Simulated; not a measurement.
According to r²SCAN (plane waves, PAW), Ni₃Sn₄ in the monoclinic phase (C2/m; Ni on 2a, Ni on 4i, Sn on 4i, Sn on 4i) relaxes to a = 12.182 Å, b = 4.060 Å, c = 5.204 Å, β = 105.1°. Its formation energy from the elements is -0.17 eV/atom, with no fitted shifts.

Electronic character: metallic (no gap). Gap from r²SCAN with spin–orbit coupling: none (metallic).

An equation-of-state fit gives a bulk modulus of 111 GPa.

The first step of the workflow began from a Materials Project structure, measured or hypothetical; the Crystallography Open Database files this formula in space group No. 12, but the cells were not matched. Its standing as an ambient phase is unchecked. The r²SCAN relaxation kept the symmetry of its start; whether a distortion lowers the energy is not shown. The run is not spin-polarised. Axis ratios of metals converge slowly with the k-mesh, so a and c are less sure than the volume. The references are the lowest solids computed at this level, not always the standard phases. Spin–orbit coupling is left out wherever it is not named.

Potentials: the earlier of the program's two PAW sets. The files were generated under PBE; for other functionals the program regenerates the frozen cores, and for LDA and PBEsol the local potential too.
